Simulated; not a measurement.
**ThIr₅: relaxation**

Input:

```yaml
crystal:
  lattice:
    - [5.335133, 0.0, 0.0]
    - [-2.667566, 4.620365, 0.0]
    - [0.0, 0.0, 4.286107]
  atoms:
    - { symbol: Th, position: [0.0, 0.0, 0.0] }
    - { symbol: Ir, position: [0.5, 0.0, 0.5] }
    - { symbol: Ir, position: [0.5, 0.5, 0.5] }
    - { symbol: Ir, position: [0.0, 0.5, 0.5] }
    - { symbol: Ir, position: [0.3333, 0.6667, 0.0] }
    - { symbol: Ir, position: [0.6666, 0.3333, 0.0] }
  symmetry: { tolerance: 0.0003 }
kpoints:
  mp_grid: { grid: [7, 7, 8], shift: [0, 0, 0] }
magnetization:
  spin_polarized: false
scf:
  occupations: { method: fermi_dirac }
  lower_state_search: "off"
hamiltonian:
  pseudopotentials: { kind: paw }
  xc: r2scan
basis:
  ecutwfc: 500
  fft_grid_basis: typed
relax:
  max_steps: 80
  cell: { p_target: 0.0 }
  f_tol: 0.03
output:
  forces: true
  stress: true
  eigenvalues: true
  bader: true
  populations: true
  elf: true
  write_potential: true
  volumetric_format: npy
  dos:
    e_range: [-12, 8]
    de: 0.05
    projected: { site_lists: { Ir: [Ir], Th: [Th] } }
checkpoint:
  read: saved_state
```

Run with:

```bash
dft run input.yaml --threads 2 --pin off --max-ram 2560MiB --backend cpu --events-out ev --progress --plain --runs-dir out
```

Origin of the cell: a database entry, scaled a little.

The smearing width isn't typed, so it takes its default of 0.1 eV.

The saved state is a converged single point of the same cell.

Steps («new basis» is an SCF on plane waves selected anew at the same cell):

```tsv
step	ΔF (meV/atom)	max force component (eV/Å)	P (GPa)	volume (Å³)	SCF iterations	step was
1	0.0	0.000	0.68	105.65	7	accepted
2	1.2	0.000	0.27	105.52	7	rejected
3	-5.2	0.000	-0.36	105.89	10	accepted
4	-5.2	0.000	0.12	105.69	5	accepted
5	-5.2	0.000	0.00	105.73	5	accepted
6	-5.2	0.000	0.00	105.73	6	new basis
```

The starting structure.

Space group P6/mmm (No. 191); the run's cell has a = 5.335 Å, b = 5.335 Å, c = 4.286 Å, α = 90.00°, β = 90.00°, γ = 120.00°. Shortest distances: Ir–Ir 2.64 Å, Ir–Th 3.08 Å.

After:

Space group P6/mmm (No. 191); the run's cell has a = 5.299 Å, b = 5.299 Å, c = 4.348 Å, α = 90.00°, β = 90.00°, γ = 120.00°. Shortest distances: Ir–Ir 2.65 Å, Ir–Th 3.06 Å.

```
CELL_PARAMETERS angstrom
5.29898 0.00000 0.00000
-2.64949 4.58905 0.00000
0.00000 0.00000 4.34811
ATOMIC_POSITIONS crystal
Th 0.00000 0.00000 0.00000
Ir 0.50000 0.00000 0.50000
Ir 0.50000 0.50000 0.50000
Ir 0.00000 0.50000 0.50000
Ir 0.33333 0.66667 0.00000
Ir 0.66667 0.33333 0.00000
```

| Item | Value |
| --- | --- |
| Free energy lowered by | 5.2 meV/atom |
| Volume change | 0.08 % |
| Final pressure | 0.00 GPa |
| Relaxation steps listed | 6 |
| Formation energy (elements under the same functional, gases as molecules, uncorrected) | -0.455 eV/atom |
| Gap on the mesh | none (metal) |

Caveats: no moments, though an odd count or open d shells may carry them; no spin-orbit coupling, though heavy elements are present; the relaxation held the start's symmetry, so the end may be a saddle point.

Time: 4.1 min on 2 threads of Arm Neoverse N1 (shared host), peak memory 0.81 GiB, from a saved density.
